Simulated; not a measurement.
EuMn$_{2}$Sb$_{2}$:
```cif
data_EuMn2Sb2
_chemical_formula_sum 'Sb2 Mn2 Eu1'
_space_group_name_H-M_alt 'P-3m1'
_space_group_IT_number 164
_space_group_name_Hall '-P 3 2"'
_cell_length_a 4.50352
_cell_length_b 4.50352
_cell_length_c 7.61550
_cell_angle_alpha 90.000
_cell_angle_beta 90.000
_cell_angle_gamma 120.000
loop_
_atom_site_label
_atom_site_type_symbol
_atom_site_symmetry_multiplicity
_atom_site_Wyckoff_symbol
_atom_site_fract_x
_atom_site_fract_y
_atom_site_fract_z
_atom_site_occupancy
Sb1 Sb 2 d 0.33333 0.66667 0.25855 1
Mn1 Mn 2 d 0.66667 0.33333 0.37780 1
Eu1 Eu 1 a 0.00000 0.00000 0.00000 1
```
The run is spin-polarised, with the Mn and Eu moments all parallel (ferromagnetic).

Relaxed at zero pressure with PBE (plane waves, PAW).

The volume is lowered by 6 % and shape and atoms relax at that volume. What pressure results, and how do the axes share the change?

2.0 GPa; a -2.4 %, b -2.4 %, c -1.3 %; the energy rises by 11 meV/atom.

Give the new structure.


Space group P-3m1 (No. 164); a = 4.395 Å, b = 4.395 Å, c = 7.517 Å, α = 90.00°, β = 90.00°, γ = 120.00°

| atom | site | symmetry | x | y | z |
|---|---|---|---|---|---|
| Sb | 2d | 3m. | 0.3333 | 0.6667 | 0.2587 |
| Mn | 2d | 3m. | 0.6667 | 0.3333 | 0.3823 |
| Eu | 1a | -3m. | 0.0000 | 0.0000 | 0.0000 |

The phase is kept; no other phase was compared at this pressure.

The workflow started from an entry of the Crystallography Open Database (COD). Whether it is the stable phase at ambient conditions was not checked. The cell was relaxed with PBE under the symmetry of its start; whether a distortion lowers the energy is not shown. Magnetic state: ferromagnetic, chosen from 2 collinear starts compared on coarse meshes (ties went to the first, and starts can fall back to one state), not a proven ground state. Both starts had the two Mn moments parallel; antiparallel Mn neighbours, the usual order in layered manganese antimonides of this type, were not tried, and the pressure and cell shape may differ there. The 4f shell is in the valence, and the state reached may lie above the lowest one. The program gave a warning on the electronic state, which may not be the lowest. No Hubbard U is applied. Scalar-relativistic: spin–orbit coupling is off unless named, which matters more the heavier the elements.

Potentials: the later of the program's two PAW sets.
